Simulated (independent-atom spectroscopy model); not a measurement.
Calculated: specular X-ray reflectivity by Parratt recursion with Névot-Croce roughness and Henke factors; no beam divergence or background; θ is the grazing angle of incidence, not 2θ. Photon energy 10000 eV (λ = 1.2398 Å).

Task: A film of CaF₂ lies on MgO (density 3.58 g/cm³, roughness 0.71 nm). What thickness, density and surface roughness give this curve?

| θ (°) | log₁₀ R |
| --- | --- |
| 0.09 | -0.01 |
| 0.13 | -0.02 |
| 0.17 | -0.04 |
| 0.21 | -0.22 |
| 0.25 | -0.93 |
| 0.29 | -1.68 |
| 0.33 | -2.22 |
| 0.37 | -2.00 |
| 0.41 | -2.25 |
| 0.45 | -2.83 |
| 0.49 | -2.83 |
| 0.53 | -2.72 |
| 0.57 | -2.96 |
| 0.61 | -3.41 |
| 0.65 | -3.35 |
| 0.69 | -3.25 |
| 0.73 | -3.45 |
| 0.77 | -3.81 |
| 0.81 | -3.79 |
| 0.85 | -3.69 |
| 0.89 | -3.84 |
| 0.93 | -4.14 |
| 0.97 | -4.16 |
| 1.01 | -4.06 |
| 1.05 | -4.17 |
| 1.09 | -4.41 |
| 1.13 | -4.48 |
| 1.17 | -4.40 |
| 1.21 | -4.47 |
| 1.25 | -4.66 |
| 1.29 | -4.76 |
| 1.33 | -4.71 |
| 1.37 | -4.74 |
| 1.41 | -4.90 |
| 1.45 | -5.00 |
| 1.49 | -4.98 |
| 1.53 | -5.01 |
| 1.57 | -5.13 |
| 1.61 | -5.23 |
| 1.65 | -5.24 |
| 1.69 | -5.26 |
| 1.73 | -5.35 |
| 1.77 | -5.45 |
| 1.81 | -5.48 |
| 1.85 | -5.50 |
| 1.89 | -5.57 |
| 1.93 | -5.66 |
| 1.97 | -5.70 |
| 2.01 | -5.73 |
| 2.05 | -5.79 |
| 2.09 | -5.87 |
| 2.13 | -5.92 |
| 2.17 | -5.95 |
| 2.21 | -6.01 |
| 2.25 | -6.07 |
| 2.29 | -6.13 |
| 2.33 | -6.17 |
| 2.37 | -6.22 |
| 2.41 | -6.28 |
| 2.45 | -6.34 |

Result: The curve was made with thickness 21.1 nm, density 2.82 g/cm³ and roughness 0.3 nm. In a fit the fringe spacing fixes the thickness, the fringe contrast the density (the film is lighter than the substrate, whose critical angle can dominate), and the decay at high angle the roughness. Three successive clear minima on this grid, from 0.97° to 1.29°, give λ/(2Δsin θ) ≈ 22 nm without a refraction correction.
